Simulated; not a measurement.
With DFT-PBE with PAW potentials, ZrGeO in the tetragonal phase (P4/nmm; Zr on 2c, Ge on 2a, O on 2c) relaxes to a = 3.430 Å, c = 7.304 Å. Against the elements it lies at -1.59 eV/atom, with no fitted shifts.

Electronic character: metallic (no gap).

The bulk modulus is 141 GPa.

The start of the workflow was typed in or built on a structure type; neither database checked (COD, Materials Project) lists it. Whether it is the stable phase at ambient conditions was not checked. Symmetry was held in the PBE relaxation; whether a distortion lowers the energy is not shown. No spin polarisation was allowed. The references are the lowest solids computed at this level, not always the standard phases (solids in place of the gases). Spin–orbit coupling is left out wherever it is not named.

Potentials: the earlier of the program's two PAW sets.
